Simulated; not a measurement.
# BiF3-type RaCu₃

The computed numbers are results of LDA, scalar-relativistic (no spin polarisation) in a plane-wave PAW code at 600 eV, Γ-centred 8×8×8 mesh, 0.05 eV Gaussian smearing; PAW files: the program's generated set soft_2.

```
Ra Cu
1.0
     0.00000    3.47037    3.47037
     3.47037    0.00000    3.47037
     3.47037    3.47037    0.00000
Ra Cu
1 3
Direct
  0.00000 0.00000 0.00000
  0.50000 0.50000 0.50000
  0.25000 0.25000 0.25000
  0.75000 0.75000 0.75000
```

The start was a prototype's sites filled with these elements, not a measured cell.

The pressure at this geometry is -0.6 GPa.

Problem. Which orbitals carry the states at the Fermi level, and how many states are there?

Solution. Within 0.1 eV of it: Cu 4s 74 %, Cu 3d 22 % (shares among the projected shells, which hold 78 % of the states there; no valence p shell of Cu is among them). The density of states at the Fermi level is about 1.8 states/eV per cell, averaged over 0.3 eV.

Density of states (tetrahedra, averaged over 0.3 eV; states/eV per cell of 4 atoms; energy in eV from the Fermi level):

```
E (eV)   DOS
 -5.80   0.0
 -5.50   0.1
 -5.20   0.1
 -4.90   0.2
 -4.60   0.3
 -4.30   0.4
 -4.00   0.6
 -3.70   1.3
 -3.40   4.0
 -3.10   3.5
 -2.80  10.6
 -2.50  26.8
 -2.20  20.4
 -1.90  23.0
 -1.60  14.2
 -1.30   1.1
 -1.00   1.8
 -0.70   2.4
 -0.40   4.0
 -0.10   2.2
  0.20   1.3
  0.50   1.0
  0.80   0.9
  1.10   2.3
  1.40   3.2
  1.70   1.3
  2.00   1.1
  2.30   1.6
  2.60   2.0
  2.90   1.6
  3.20   0.7
  3.50   1.7
  3.80   1.9
  4.10   1.6
```

With 77 valence electrons in the calculation's cell and no magnetic order, the bands, two electrons each, can't all be full or empty: band theory demands a metal. (Only strong correlation, outside this picture, could make a Mott insulator of it.)

These numbers lack spin–orbit coupling.

Time and hardware: the LDA single point behind this (4 atoms in its input) took 22 s (wall time) on 4 threads (processor not recorded). The program was a development build.
